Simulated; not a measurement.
The relaxed structure here is a generated cell of NbSi2: the first start was made by a random draw of sites in a space group, and the end was not matched to a known phase here, so it may be hypothetical. Known forms of NbSi2 include space group No. 180.

The end point of a relaxation of NbSi2. Space group R32 (No. 155). Method: r2SCAN (plane waves to 500 eV, PAW, scalar-relativistic).

```cif
data_Nb2Si4
_chemical_formula_sum 'Nb2 Si4'
_space_group_name_H-M_alt 'P 1'
_space_group_IT_number 1
_cell_length_a 4.76273
_cell_length_b 4.76273
_cell_length_c 4.76273
_cell_angle_alpha 92.414
_cell_angle_beta 92.414
_cell_angle_gamma 92.414
loop_
_space_group_symop_operation_xyz
  'x, y, z'
loop_
_atom_site_label
_atom_site_type_symbol
_atom_site_fract_x
_atom_site_fract_y
_atom_site_fract_z
_atom_site_occupancy
Nb1 Nb 0.68578 0.68578 0.68578 1
Nb2 Nb 0.31422 0.31422 0.31422 1
Si1 Si 0.00000 0.00000 0.00000 1
Si2 Si 0.82529 0.17471 0.50000 1
Si3 Si 0.50000 0.82529 0.17471 1
Si4 Si 0.17471 0.50000 0.82529 1
```

For NbSi2, the volume per atom comes out as 17.96 Å³ and the band gap is zero (metallic). The density of states at the Fermi level is about 0.66 states/eV/atom (0.05 eV Fermi–Dirac broadening, 10×10×10 k-mesh). The shortest distances is Nb–Si 2.48 Å; Si–Si 2.63 Å; Nb–Nb 2.93 Å and the k-mesh is 10×10×10.

Band energies at high-symmetry points (eV from the Fermi level; labels of this space group; no spin-orbit coupling), from −5 eV up to 1.8 eV:

| point | energies |
|---|---|
| Γ | -3.96 -3.96 -3.82 -2.94 -2.94 -2.37 -2.37 -1.97 0.06 0.68 0.68 1.15 1.15 |
| L | -4.82 -4.62 -3.90 -3.14 -2.56 -2.48 -1.64 -1.42 -0.34 0.27 1.34 1.80 |
| T | -4.59 -4.47 -4.47 -1.64 -1.64 -0.88 -0.43 -0.43 0.30 0.30 1.69 1.69 |
| P0 | -4.51 -4.42 -4.32 -1.77 -1.48 -0.88 -0.57 -0.41 0.03 0.53 1.44 |
| P2 | -4.51 -4.42 -4.32 -1.77 -1.48 -0.88 -0.57 -0.41 0.03 0.53 1.44 |
| F | -4.33 -3.96 -3.25 -2.99 -2.48 -2.11 -1.80 -1.79 -0.34 0.15 0.54 1.62 |

The run was done without spin polarisation, so magnetism was not tested.

The run could not lose the symmetry of its start; a randomly shaken copy of 12 atoms returns to this structure.
